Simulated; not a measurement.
## ZnSeS and its competing phases

Level of theory: DFT PBE, scalar-relativistic, plane waves, PAW. All cells share a 420 eV cutoff and Γ-centred k meshes spaced at most about 0.3 Å⁻¹ (2π included). No spin polarisation.

Formation energies are uncorrected and refer to the elements' standard structures at the same level.

These are static total energies at zero pressure. The reference forms of S and Se are held partly by dispersion forces, which this level lacks.

The competitors are the elements and 6 reference phases of this chemical system (from databases or known types: Zn2SeS, ZnS, ZnS2, ZnS3, ZnSe, ZnSe2), relaxed at the same level; other known phases may be missing.

The candidate was reached from: a relaxed cell, shaken at random and relaxed again.

```yaml
crystal:
  lattice:
    - [4.02182, 0.00000, 0.00000]
    - [-1.77577, 4.93734, 0.00000]
    - [-0.92347, -2.40183, 7.65828]
  atoms:
    - { symbol: Zn, position: [0.51013, 0.02882, 0.95646] }
    - { symbol: Zn, position: [0.96501, 0.57686, 0.44078] }
    - { symbol: Se, position: [0.01105, 0.50909, 0.13714] }
    - { symbol: Se, position: [0.52561, 0.97206, 0.64808] }
    - { symbol: S, position: [0.00374, 0.90977, 0.07628] }
    - { symbol: S, position: [0.48445, 0.50341, 0.57460] }
```

Question: Is it stable, and against what?

Answer: Not stable. Its formation energy is -0.264 eV/atom. The lowest competing mixture at this composition is this:

```json
{"phase": "Se", "space group": "-", "source": "element", "share of atoms": "0.3333", "ΔE_f (eV/atom)": "0.000"}
{"phase": "ZnS", "space group": "F-43m (No. 216)", "source": "COD", "share of atoms": "0.6667", "ΔE_f (eV/atom)": "-0.822"}
```

The mixture lies at -0.548 eV/atom, and the candidate lies 0.28 eV/atom above it. The candidate matches no cell in the subsets of the Crystallography Open Database and the Materials Project at hand. The margin is far too high for a likely synthesis.
